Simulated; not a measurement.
TaNO: vacancy hop by nudged elastic band

The command:

```bash
dft run input.yaml --threads 4 --pin off --max-ram 8192MiB --backend cpu --events-out ev --progress --plain --runs-dir out
```

input.yaml:

```yaml
crystal:
  lattice:
    - [9.94776, 0.0, 0.0]
    - [0.0, 5.042962, 0.0]
    - [-0.862149, 0.0, 5.119042]
  atoms:
    - { symbol: O, position: [0.03328675, 0.33095057, 0.33861512] }
    - { symbol: O, position: [0.46969898, 0.82532646, 0.1625321] }
    - { symbol: O, position: [0.46526113, 0.66184553, 0.65428331] }
    - { symbol: O, position: [0.03386983, 0.16543351, 0.84653339] }
    - { symbol: Ta, position: [0.14350293, 0.0497387, 0.2111818] }
    - { symbol: Ta, position: [0.35620634, 0.54321152, 0.28979428] }
    - { symbol: Ta, position: [0.35245829, 0.95482192, 0.78427495] }
    - { symbol: Ta, position: [0.14074617, 0.45984822, 0.71794798] }
    - { symbol: "N", position: [0.22260404, 0.74637997, 0.48403579] }
    - { symbol: "N", position: [0.28212583, 0.25181873, 0.01403904] }
    - { symbol: "N", position: [0.27771674, 0.25150788, 0.51704952] }
    - { symbol: "N", position: [0.22348278, 0.75056283, 0.9831472] }
    - { symbol: O, position: [0.5354694, 0.328129, 0.34818802] }
    - { symbol: O, position: [0.9691093, 0.83178505, 0.1544929] }
    - { symbol: O, position: [0.53218964, 0.17064315, 0.84029631] }
    - { symbol: Ta, position: [0.64552156, 0.05134953, 0.20616179] }
    - { symbol: Ta, position: [0.8512566, 0.54313716, 0.28173789] }
    - { symbol: Ta, position: [0.85554194, 0.95961919, 0.7864738] }
    - { symbol: Ta, position: [0.64434222, 0.45454617, 0.71999556] }
    - { symbol: "N", position: [0.72111923, 0.74939149, 0.47109917] }
    - { symbol: "N", position: [0.77943154, 0.25179041, 0.01668139] }
    - { symbol: "N", position: [0.77933779, 0.25089654, 0.52275741] }
    - { symbol: "N", position: [0.72489868, 0.74497131, 0.97831299] }
kpoints:
  mp_grid: { grid: [2, 3, 3] }
magnetization:
  spin_polarized: false
scf:
  occupations: { method: fermi_dirac, width: 0.05 }
hamiltonian:
  pseudopotentials: { kind: paw }
  xc: pbe
basis:
  ecutwfc: 420
neb:
  images: 3
  relax_end_points: true
  climbing: true
  f_tol: 0.05
  max_iterations: 40
  order_check: false
  final_atoms:
    - { symbol: O, position: [0.03328675, 0.33095057, 0.33861512] }
    - { symbol: O, position: [0.46969898, 0.82532646, 0.1625321] }
    - { symbol: O, position: [0.46526113, 0.66184553, 0.65428331] }
    - { symbol: O, position: [0.03386983, 0.16543351, 0.84653339] }
    - { symbol: Ta, position: [0.14350293, 0.0497387, 0.2111818] }
    - { symbol: Ta, position: [0.35620634, 0.54321152, 0.28979428] }
    - { symbol: Ta, position: [0.35245829, 0.95482192, 0.78427495] }
    - { symbol: Ta, position: [0.14074617, 0.45984822, 0.71794798] }
    - { symbol: "N", position: [0.22260404, 0.74637997, 0.48403579] }
    - { symbol: "N", position: [0.28212583, 0.25181873, 0.01403904] }
    - { symbol: "N", position: [0.27771674, 0.25150788, 0.51704952] }
    - { symbol: "N", position: [0.22348278, 0.75056283, 0.9831472] }
    - { symbol: O, position: [0.5354694, 0.328129, 0.34818802] }
    - { symbol: O, position: [0.96783929, 0.67097359, -0.34176246] }
    - { symbol: O, position: [0.53218964, 0.17064315, 0.84029631] }
    - { symbol: Ta, position: [0.64552156, 0.05134953, 0.20616179] }
    - { symbol: Ta, position: [0.8512566, 0.54313716, 0.28173789] }
    - { symbol: Ta, position: [0.85554194, 0.95961919, 0.7864738] }
    - { symbol: Ta, position: [0.64434222, 0.45454617, 0.71999556] }
    - { symbol: "N", position: [0.72111923, 0.74939149, 0.47109917] }
    - { symbol: "N", position: [0.77943154, 0.25179041, 0.01668139] }
    - { symbol: "N", position: [0.77933779, 0.25089654, 0.52275741] }
    - { symbol: "N", position: [0.72489868, 0.74497131, 0.97831299] }
```

Origin of the cell: a database entry, scaled a little.

The cell is 2×1×1 cells of TaNO with one O taken out; atom 14 (O) hops into the empty site, 2.70 Å away before the end points are relaxed. All atoms were shaken by about 0.02 Å first.

Output (shortened):

```
Warning: neb: disabling space-group detection — the band's intermediate images generally break the endpoint symmetry, so no spatial operation reduces the k-mesh or symmetrises the density, ex […]
Pseudopotentials: kind: paw
Pseudopotential: O, paw, valence charge 6, recommended cutoff 420 eV (normal), O.paw
Pseudopotential: Ta, paw, valence charge 13, recommended cutoff 420 eV (normal), Ta.paw
Pseudopotential: N, paw, valence charge 5, recommended cutoff 420 eV (normal), N.paw
Functional definition: PBE
  exchange = pbe_x(kappa = kappa, mu = beta*pi^2/3)
  correlation = pbe_c(beta = beta)
parallel-image band execution: 3 concurrent image workers
NEB image 0
Crystal: 23 atoms, lattice volume = 256.803 Å³
Basis set: ecut = 420 eV, 5025 PW (Γ), exchange–correlation on 144×72×72 points (8 copies of the dense FFT grid, shifted against one another)
[… 9 lines left out …]
Initial density: superposition of atomic densities (neutral atoms: chi_scale 0, normalization atom), corrected by the library's trained network
Functional: x = pbe(κ = 0.804, μ = 0.219515), c = pbe(β = 0.066725)
SCF iter   1: F=—  HF=-86524.714194 eV  Δρ=7.71e-3  dr2=2.90e-1  defer=38
SCF iter   2: F=—  HF=-86524.678044 eV  Δρ=4.54e-3  dr2=8.24e-2  defer=95
SCF iter   3: F=—  HF=-86524.664501 eV  Δρ=2.44e-3  dr2=1.89e-2  defer=95
[… 3 lines left out …]
SCF iter   7: F=—  HF=-86524.660763 eV  Δρ=3.16e-5  dr2=2.81e-6  defer=107
SCF iter   8: F=—  HF=-86524.660764 eV  Δρ=1.45e-5  dr2=6.50e-7  defer=107
SCF iter   9: F=-86524.660764 eV  HF=-86524.660764 eV  Δρ=5.48e-6  dr2=8.50e-8
NEB iter   1: max|band force component| = 1.140e1 eV/Å  barrier→ = 3.9009 eV  barrier← = 3.9009 eV  Δτ_max = 0.1969 Å  (50 SCF iters)
NEB iter   2: max|band force component| = 3.213e0 eV/Å  barrier→ = 1.8876 eV  barrier← = 1.8876 eV  Δτ_max = 0.1602 Å  (30 SCF iters)
NEB iter   3: max|band force component| = 1.591e0 eV/Å  barrier→ = 1.4691 eV  barrier← = 1.4691 eV  Δτ_max = 0.1921 Å  (28 SCF iters)
NEB iter   4: max|band force component| = 8.801e-1 eV/Å  barrier→ = 1.2264 eV  barrier← = 1.2264 eV  Δτ_max = 0.0395 Å  (21 SCF iters)
NEB iter   5: max|band force component| = 4.019e-1 eV/Å  barrier→ = 1.1515 eV  barrier← = 1.1516 eV  CI = image 2  Δτ_max = 0.1771 Å  (19 SCF iters)
NEB iter   6: max|band force component| = 3.094e-1 eV/Å  barrier→ = 1.1731 eV  barrier← = 1.1732 eV  CI = image 2  Δτ_max = 0.0276 Å  (19 SCF iters)
NEB iter   7: max|band force component| = 2.877e-1 eV/Å  barrier→ = 1.1564 eV  barrier← = 1.1564 eV  CI = image 2  Δτ_max = 0.0460 Å  (18 SCF iters)
NEB iter   8: max|band force component| = 9.659e-2 eV/Å  barrier→ = 1.1538 eV  barrier← = 1.1538 eV  CI = image 2  Δτ_max = 0.0120 Å  (18 SCF iters)
NEB iter   9: max|band force component| = 4.835e-2 eV/Å  barrier→ = 1.1517 eV  barrier← = 1.1518 eV  CI = image 2  Δτ_max = 0.0000 Å  (18 SCF iters)
--- NEB band (5 images, 9 band iterations, 221 SCF iterations, 90 more in tests of the images' electronic states and relaxations of end points) ---
  forward barrier  = 1.151746 eV
  backward barrier = 1.151757 eV
  lagrangian_above_aufbau_ev (what the smearing adds, to first order; not taken off the barriers): saddle image -0.008580 eV, end points -0.002056 and -0.002056 eV
  climbing image's point = of an order that was not read
  energies are F+E_penalty+E_count in eV, relative to image 0
  image     s (Å)  Δ vs image 0  max|band force component| (eV/Å)
      0    0.0000      0.000000                                 —
      1    0.7138      0.581525                          3.083e-2
  *   2    1.4276      1.151746                          4.835e-2
      3    2.2878      0.638653                          2.342e-2
      4    3.1481     -0.000010                                 —
```

The converged band:

```
image  path over all atoms (Å)  ΔF (eV)   O x     y  z (Å)
    0                     0.00    0.000  9.52  4.15   0.77
    1                     0.71    0.582  9.66  3.73   0.29
    2                     1.43    1.152  9.69  3.33  -0.24
    3                     2.29    0.639  9.82  3.23  -1.06
    4                     3.15    0.000  9.95  3.41  -1.79
```

Highest image (2), forces in eV/Å:

```xyz
23
Lattice="9.948 0.000 0.000 0.000 5.043 0.000 -0.862 0.000 5.119" Properties=species:S:1:pos:R:3:forces:R:3 pbc="T T T" image=2
O    -0.021    1.678    1.869    0.001   -0.010   -0.010
O     4.551    4.212    0.790   -0.010   -0.001   -0.003
O     4.106    3.454    3.315   -0.012    0.011   -0.004
O    -0.425    0.789    4.396   -0.014   -0.031    0.003
Ta    1.323    0.290    1.180    0.031    0.043    0.011
Ta    3.255    2.809    1.484    0.013   -0.013    0.013
Ta    2.838    4.860    4.014    0.008   -0.021    0.004
Ta    0.751    2.344    3.783    0.001    0.047   -0.027
N     1.684    3.851    2.497   -0.005   -0.028    0.007
N     2.760    1.349    0.139    0.001   -0.003    0.029
N     2.304    1.308    2.708    0.021    0.004    0.008
N     1.396    3.831    5.060    0.015    0.002   -0.008
O     4.992    1.682    1.746    0.019   -0.009    0.005
O     9.685    3.325   -0.240    0.015    0.010    0.010
O     4.549    0.921    4.311    0.020    0.010    0.004
Ta    6.271    0.222    1.051   -0.044    0.036   -0.022
Ta    8.264    2.678    1.266   -0.024    0.023   -0.031
Ta    7.832    4.786    3.942   -0.037    0.005   -0.029
Ta    5.843    2.298    3.573   -0.048   -0.006   -0.016
N     6.898    3.775    2.397    0.041   -0.010    0.010
N     7.744    1.223   -0.042    0.000   -0.014    0.017
N     7.357    1.260    2.531   -0.026   -0.033    0.022
N     6.298    3.777    4.955    0.035   -0.010    0.006
```

Barrier of this path: 1.15 eV forwards, 1.15 eV backwards, after 9 band iterations.

Caveats: no moments, though an odd count or open d shells may carry them; no spin-orbit coupling, though heavy elements are present; the k mesh is coarse if the cell is a metal; a small cell with a neutral vacancy and no spin, whose shape can make like sites unlike; the cell is held at a rescaled volume, and strain moves barriers; the hop was drawn among near neighbours and need not be the easiest path; few images and a loose tolerance, and neither the top nor the ends were tested for their order.

It ran for 6.5 min on 4 threads of Arm Neoverse V2, with other jobs on the host, peak memory 1.6 GiB, from the program's own first density.
